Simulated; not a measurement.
Rh (fcc (Cu type), Fm-3m) at seven volumes, DFT-PBEsol with PAW potentials, scaled uniformly. One row is withheld.

| V (Å³/atom) | P (GPa) |
|---|---|
| 12.289 | 35.43 |
| 12.694 | 21.42 |
| 13.099 | 9.74 |
| 13.504 | 0.00 |
| 13.910 | ? |
| 14.315 | -14.84 |
| 14.720 | -20.42 |

### Question
Fit the shown pressures and predict the withheld one.

### Answer
P = (3/2)B₀(x^(7/2) − x^(5/2))[1 + (3/4)(B′ − 4)(x − 1)] with x = (V₀/V)^(2/3). Least squares on the six rows gives V₀ = 13.505 Å³/atom, B₀ = 295 GPa, B′ = 5.10. At V = 13.910, x = 0.9805 and P = -8.08 GPa. The run itself gave -8.11 GPa.

The cell was relaxed with PBEsol under the symmetry of its start. No spin polarisation was allowed.

Potentials: the earlier of the program's two PAW sets. The files were generated under PBE; for other functionals the program regenerates the frozen cores, and for LDA and PBEsol the local potential too.
